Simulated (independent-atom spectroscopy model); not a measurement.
Calculated: angle-resolved photoelectron peak ratio of a uniform film on a substrate, with effective attenuation lengths from TPP-2M inelastic mean free paths (nominal band gaps) corrected for elastic scattering by the single-scattering albedo, Dirac-Hartree-Slater cross sections, magic-angle geometry in the dipole approximation. Angles are from the surface normal. Film VO₂ (4.25 g/cm³) on Si (2.33 g/cm³), photon energy 1486.7 eV, peaks V 2p3/2 (film) and Si 2s (substrate).

Attenuation lengths: 1.75 nm for the film peak in the film, 2.30 nm for the substrate peak in the film and 2.75 nm in the substrate.

Q: The model is R = R∞·[1 − exp(−d/(L_f cos θ))]/exp(−d/(L_s cos θ)), with L_f and L_s the lengths of the film and substrate peaks in the film, and R∞ = 2.550 the ratio of the two bulk signals. How thick is the film?

| emission angle (°) | film/substrate ratio |
| --- | --- |
| 0 | 0.789 |
| 10 | 0.802 |
| 20 | 0.844 |
| 30 | 0.922 |
| 40 | 1.06 |
| 45 | 1.15 |
| 50 | 1.29 |
| 55 | 1.46 |

A: d = 0.50 nm. At normal emission 1 − exp(−d/L_f) = 0.249 and exp(−d/L_s) = 0.804, which gives R ≈ 0.789.
